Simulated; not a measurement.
BeF$_{2}$ in space group P3_121 (No. 152; Be on 3a, F on 6c) is relaxed with r²SCAN (plane waves, PAW). What lattice parameters of the conventional cell result?

a = 4.679 Å, c = 5.137 Å.

Give the free coordinates with the occupied sites.

In one choice of origin and axes:

```json
[
 {"atom": "Be", "site": "3a", "symmetry": ".2.", "x": "0.5370", "y": "0.5370", "z": "0.0000"},
 {"atom": "F", "site": "6c", "symmetry": "1", "x": "0.4126", "y": "0.2789", "z": "0.2229"}
]
```

Is it a metal or does it have a gap at this level?

A gap of 9.43 eV, indirect.

The workflow started from an entry of the Crystallography Open Database (COD), which files this formula under 4 space groups. Whether it is the stable phase at ambient conditions was not checked. The cell was relaxed with r²SCAN under the symmetry of its start; its stability against distortions is not shown here.

Potentials: the later of the program's two PAW sets.
